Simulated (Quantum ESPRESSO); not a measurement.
# Band energies of SiO₂

```
SiO2
1.0
    5.23281     0.00000     0.00000
   -2.61640     4.53175     0.00000
    0.00000     0.00000     8.53982
O Si
8 4
Direct
  0.00000   0.50000   0.00000
  0.50000   0.00000   0.50000
  0.50000   0.50000   0.00000
  0.00000   0.50000   0.50000
  0.50000   0.00000   0.00000
  0.50000   0.50000   0.50000
  0.66667   0.33333   0.75000
  0.33333   0.66667   0.25000
  0.66667   0.33333   0.93756
  0.33333   0.66667   0.06244
  0.33333   0.66667   0.43756
  0.66667   0.33333   0.56244
```

LDA (Quantum ESPRESSO, PseudoDojo norm-conserving, 84 Ry, scalar-relativistic); path ΓMKΓALHA,LM,KH; energies in eV from the valence-band maximum.

```
k (1/Å)  point  band 28  band 29  band 30  band 31  band 32  band 33  band 34  band 35
-------  -----  -------  -------  -------  -------  -------  -------  -------  -------
0.00         Γ    -1.00    -0.02    -0.02    -0.01     0.00     5.36     7.60     7.93
0.23              -1.04    -0.22    -0.20    -0.19    -0.02     5.67     7.94     8.04
0.46              -1.20    -0.69    -0.56    -0.56    -0.01     6.50     8.28     8.57
0.69         M    -1.23    -1.04    -0.88    -0.68    -0.01     7.56     7.66     8.43
0.69         K    -1.44    -1.24    -0.86    -0.86    -0.21     8.06     8.38     8.38
0.89              -1.18    -1.17    -0.99    -0.59    -0.16     7.18     8.42     8.63
1.09              -1.08    -0.64    -0.53    -0.31    -0.09     6.25     8.22     8.49
1.29              -1.02    -0.20    -0.16    -0.10    -0.04     5.60     7.86     8.01
1.49         Γ    -1.00    -0.02    -0.02    -0.01     0.00     5.36     7.60     7.93
1.86         A    -0.48    -0.48    -0.48     0.00     0.00     6.11     6.11     8.41
2.03              -0.55    -0.50    -0.50    -0.11    -0.11     6.27     6.27     8.57
2.21              -0.70    -0.64    -0.64    -0.28    -0.28     6.70     6.70     8.78
2.38              -0.92    -0.81    -0.81    -0.35    -0.35     7.30     7.30     8.50
2.55         L    -1.08    -0.84    -0.84    -0.36    -0.36     7.89     7.89     8.03
2.75              -1.19    -0.78    -0.78    -0.48    -0.48     8.03     8.03     8.20
2.96         H    -1.45    -0.73    -0.73    -0.60    -0.60     8.24     8.24     8.50
3.09              -1.25    -0.73    -0.73    -0.57    -0.57     7.91     7.91     8.61
3.36              -0.80    -0.60    -0.60    -0.39    -0.39     6.88     6.88     8.91
3.49              -0.64    -0.53    -0.53    -0.22    -0.22     6.48     6.48     8.75
3.62              -0.53    -0.49    -0.49    -0.07    -0.07     6.20     6.20     8.51
3.76         A    -0.48    -0.48    -0.48     0.00     0.00     6.11     6.11     8.41
3.76         L    -1.08    -0.84    -0.84    -0.36    -0.36     7.89     7.89     8.03
3.94              -1.04    -1.03    -0.83    -0.60    -0.11     7.66     7.73     8.25
4.12         M    -1.23    -1.04    -0.88    -0.68    -0.01     7.56     7.66     8.43
4.12         K    -1.44    -1.24    -0.86    -0.86    -0.21     8.06     8.38     8.38
4.49         H    -1.45    -0.73    -0.73    -0.60    -0.60     8.24     8.24     8.50
```

The LDA gap is direct, 5.36 eV at Γ. Another valence extremum on the path lies within 0.02 eV, too close to call.

Geometry of the Materials Project entry, not relaxed at this level.

This is not the ordinary phase of the substance.
